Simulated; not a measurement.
# HfSiO4: computed property card

HfSiO4:
```xyz
12
Lattice="-3.2917 3.2917 2.9835 3.2917 -3.2917 2.9835 3.2917 3.2917 -2.9835" Properties=species:S:1:pos:R:3 pbc="T T T"
Hf     0.0000     0.0000     0.0000
Hf     0.0000     3.2917     1.4917
Si     3.2917     0.0000     1.4917
Si     0.0000     0.0000     2.9835
O      3.2917     2.0752    -1.0854
O      4.5082     0.0000     0.4063
O      0.0000     1.2165     1.8981
O      2.0752     0.0000     0.4063
O      3.2917     1.2165     2.5771
O      1.2165     0.0000     4.0689
O      3.2917    -1.2165     2.5771
O      2.0752     3.2917     1.0854
```

Space group I4_1/amd (No. 141); conventional cell a = 6.583 Å, b = 6.583 Å, c = 5.967 Å, α = 90.00°, β = 90.00°, γ = 90.00°.

Method: plane-wave PAW PBEsol. Structure relaxed to zero pressure with the same functional. Other levels are named where they apply.

### Cell and energy

| Quantity | Result |
|---|---|
| Volume per atom | 10.78 Å³ |
| Density | 6.95 g/cm³ |
| Formation energy from the elements (no fitted shifts) | -309 kJ/mol-atom |

### Electronic structure

| Property | Result |
|---|---|
| Band gap | 5.37 eV (indirect) |
| Valence-band maximum | on the Γ–Z line, 14 % of the way from Γ |
| Conduction-band minimum | off the standard path, at k = (0.250, 0.255, 0.188) in fractions of the reciprocal vectors |
| Smallest direct gap on the standard path | 5.73 eV |
| Hole effective mass with spin–orbit coupling | 1.7, 1.7, 8.8 mₑ (principal values) |
| HSE06 gap on the PBEsol cell | 7.29 eV |
| Gap with spin–orbit coupling | 5.37 eV |

### Mechanics

| Item | Value |
|---|---|
| Bulk modulus (Birch–Murnaghan fit) | 224 GPa |
| Pressure derivative B′ | 5.0 |
| Elastic constants (relaxed ions, GPa) | C11 = 428, C12 = 69.4, C13 = 151, C33 = 484, C44 = 109, C66 = 49.6 |
| Mechanical stability | stable (all eigenvalues of C positive) |
| Hill bulk and shear moduli | 229 and 108 GPa |
| Young's modulus | 280 GPa |
| Poisson's ratio | 0.30 |
| Debye temperature from the elastic constants | 593 K |

### Dielectric response

| Quantity | Value |
|---|---|
| Electronic dielectric constant ε∞ (DFPT) | 3.92 (xx = yy), 4.16 (zz) |
| Born charges (a third of the trace) | Hf +5.07, Si +3.56, O -2.16 e |

Symmetry was held in the PBEsol relaxation. No spin polarisation was allowed. The references are the lowest solids computed at this level, not always the standard phases (solids in place of the gases). Spin–orbit coupling is left out wherever it is not named.

Potentials: the earlier of the program's two PAW sets. The files were generated under PBE; for other functionals the program regenerates the frozen cores, and for LDA and PBEsol the local potential too.
